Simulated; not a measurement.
A starting guess for ZrO₂:

```yaml
crystal:
  lattice:
    - [5.15050, 0.00000, 0.00000]
    - [0.00000, 5.21160, 0.00000]
    - [-0.85288, 0.00000, 5.24845]
  atoms:
    - { symbol: Zr, position: [0.27540, 0.03950, 0.20830] }
    - { symbol: Zr, position: [0.72460, 0.53950, 0.29170] }
    - { symbol: Zr, position: [0.72460, 0.96050, 0.79170] }
    - { symbol: Zr, position: [0.27540, 0.46050, 0.70830] }
    - { symbol: O, position: [0.07000, 0.33170, 0.34470] }
    - { symbol: O, position: [0.93000, 0.83170, 0.15530] }
    - { symbol: O, position: [0.93000, 0.66830, 0.65530] }
    - { symbol: O, position: [0.07000, 0.16830, 0.84470] }
    - { symbol: O, position: [0.44960, 0.75690, 0.47920] }
    - { symbol: O, position: [0.55040, 0.25690, 0.02080] }
    - { symbol: O, position: [0.55040, 0.24310, 0.52080] }
    - { symbol: O, position: [0.44960, 0.74310, 0.97920] }
```

What pressure and largest force component does plane-wave PAW r²SCAN find here?

1.3 GPa and 0.12 eV/Å.

Cell and atoms are relaxed under the start's symmetry. What changes?

The volume grows by 0.6 % and the energy changes by -1 meV/atom; space group P2_1/c. Structure at the end of this first relaxation, on a 5×5×5 k-mesh:
```yaml
crystal:
  lattice:
    - [5.15448, 0.00000, -0.00919]
    - [0.00000, 5.22509, 0.00000]
    - [-0.86291, 0.00000, 5.26194]
  atoms:
    - { symbol: Zr, position: [0.27611, 0.04219, 0.20969] }
    - { symbol: Zr, position: [0.72389, 0.54219, 0.29031] }
    - { symbol: Zr, position: [0.72389, 0.95781, 0.79031] }
    - { symbol: Zr, position: [0.27611, 0.45781, 0.70969] }
    - { symbol: O, position: [0.06869, 0.33269, 0.34475] }
    - { symbol: O, position: [0.93131, 0.83269, 0.15525] }
    - { symbol: O, position: [0.93131, 0.66731, 0.65525] }
    - { symbol: O, position: [0.06869, 0.16731, 0.84475] }
    - { symbol: O, position: [0.44972, 0.75727, 0.47782] }
    - { symbol: O, position: [0.55028, 0.25727, 0.02218] }
    - { symbol: O, position: [0.55028, 0.24273, 0.52218] }
    - { symbol: O, position: [0.44972, 0.74273, 0.97782] }
```

The cell was relaxed with r²SCAN under the symmetry of its start. No spin polarisation was allowed.

Potentials: the later of the program's two PAW sets.
